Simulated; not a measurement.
The start is a generated cell, NiSb placed in the CsCl structure type. A full variable-cell relaxation at zero pressure is run with PBEsol (plane waves to 420 eV, PAW, scalar-relativistic). The first steps use a coarse 10×10×10 k-mesh.

Initial structure:
```
NiSb
1.0
    3.11977     0.00000     0.00000
    0.00000     3.11977     0.00000
    0.00000     0.00000     3.11977
Ni Sb
1 1
Direct
  0.00000   0.00000   0.00000
  0.50000   0.50000   0.50000
```
Spin-polarised start, with parallel moments on Ni.

```json
{
 "initial_pressure": "+13.5 GPa (positive: the cell is compressed)",
 "outcome": "The space group stays Pm-3m (No. 221) (the run could not lower it); the end is CsCl type, with 2 atoms in the primitive cell",
 "energy_released": "0.05 eV/atom",
 "band_gap_at_the_end": "zero (metallic)",
 "optimiser_moves": "6"
}
```

Relaxed structure:

Space group Pm-3m (No. 221); a = 3.2120 Å, b = 3.2120 Å, c = 3.2120 Å, α = 90.00°, β = 90.00°, γ = 90.00°

| atom | site | symmetry | x | y | z |
|---|---|---|---|---|---|
| Ni | 1a | m-3m | 0.0000 | 0.0000 | 0.0000 |
| Sb | 1b | m-3m | 0.5000 | 0.5000 | 0.5000 |

Final values are on a 14×14×14 k-mesh of the relaxed cell. No spin polarisation in the result: the starting moments vanished. The relaxed primitive cell holds an odd number of electrons. A magnetic state may lie lower.

The run could not lose the symmetry of its start, so the end can be a saddle point.

All atoms sit on sites fixed by symmetry, so only the cell could relax.

The relaxed structure here is a generated cell of NiSb: the first start was made by placing the elements on the sites of a structure type, and the end was not matched to a known phase here, so it may be hypothetical.
